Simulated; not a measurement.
KSnSb in space group P6_3mc (No. 186; K on 2b, Sn on 2a, Sb on 2b) at seven volumes, PBEsol in a plane-wave PAW code, shape and atoms relaxed at each. One row is withheld.

```json
[
 {"V (Å³/atom)": "32.542", "P (GPa)": "2.67"},
 {"V (Å³/atom)": "33.614", "P (GPa)": "?"},
 {"V (Å³/atom)": "34.687", "P (GPa)": "0.75"},
 {"V (Å³/atom)": "35.760", "P (GPa)": "0.00"},
 {"V (Å³/atom)": "36.833", "P (GPa)": "-0.63"},
 {"V (Å³/atom)": "37.906", "P (GPa)": "-1.16"},
 {"V (Å³/atom)": "38.979", "P (GPa)": "-1.60"}
]
```

Fit the shown pressures and predict the withheld one.

Third-order Birch–Murnaghan: P = (3/2)B₀(x^(7/2) − x^(5/2))[1 + (3/4)(B′ − 4)(x − 1)] with x = (V₀/V)^(2/3). Least squares on the six rows gives V₀ = 35.762 Å³/atom, B₀ = 22.73 GPa, B′ = 4.64. At V = 33.614, x = 1.0422 and P = 1.63 GPa. The run itself gave 1.63 GPa.

The first step of the workflow began from a Materials Project structure, measured or hypothetical; the Crystallography Open Database files this formula in space group No. 186, but the cells were not matched. Whether it is the stable phase at ambient conditions was not checked. The cell was relaxed with PBEsol under the symmetry of its start; its stability against distortions is not shown here. Scalar-relativistic: spin–orbit coupling is off unless named, which matters more the heavier the elements.

Potentials: the later of the program's two PAW sets.
